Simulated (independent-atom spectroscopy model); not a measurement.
Model calculation of the specular X-ray reflectivity by Parratt recursion with Névot-Croce roughness and Henke factors; no beam divergence or background; θ is the grazing angle of incidence, not 2θ. Photon energy 6930.3 eV (λ = 1.7890 Å).

Question: A film of ZnO lies on SiC (density 3.21 g/cm³, roughness 0.61 nm). What thickness, density and surface roughness give this curve?

```tsv
θ (°)	log₁₀ R
0.1	-0.01
0.15	-0.01
0.2	-0.02
0.25	-0.02
0.3	-0.04
0.35	-0.22
0.4	-0.48
0.45	-0.86
0.5	-1.41
0.55	-2.07
0.6	-2.31
0.65	-2.16
0.7	-2.12
0.75	-2.22
0.8	-2.42
0.85	-2.74
0.9	-3.18
0.95	-3.58
1	-3.51
1.05	-3.33
1.1	-3.27
1.15	-3.32
1.2	-3.48
1.25	-3.76
1.3	-4.18
1.35	-4.70
1.4	-4.72
1.45	-4.43
1.5	-4.29
1.55	-4.28
1.6	-4.39
1.65	-4.61
1.7	-4.97
1.75	-5.58
1.8	-6.21
1.85	-5.65
1.9	-5.34
1.95	-5.24
2	-5.28
2.05	-5.44
2.1	-5.72
2.15	-6.21
2.2	-7.28
2.25	-7.27
2.3	-6.52
2.35	-6.28
2.4	-6.23
2.45	-6.32
2.5	-6.52
2.55	-6.85
2.6	-7.40
2.65	-8.16
2.7	-7.74
2.75	-7.38
2.8	-7.25
2.85	-7.26
2.9	-7.38
2.95	-7.61
3	-7.93
3.05	-8.34
```

Answer: The curve was made with thickness 11.7 nm, density 5.4 g/cm³ and roughness 0.81 nm. In a fit the fringe spacing fixes the thickness, the fringe contrast, and the critical angle where the film's is the higher one, the density, and the decay at high angle the roughness. Three successive clear minima on this grid, from 1.8° to 2.65°, give λ/(2Δsin θ) ≈ 12 nm without a refraction correction.
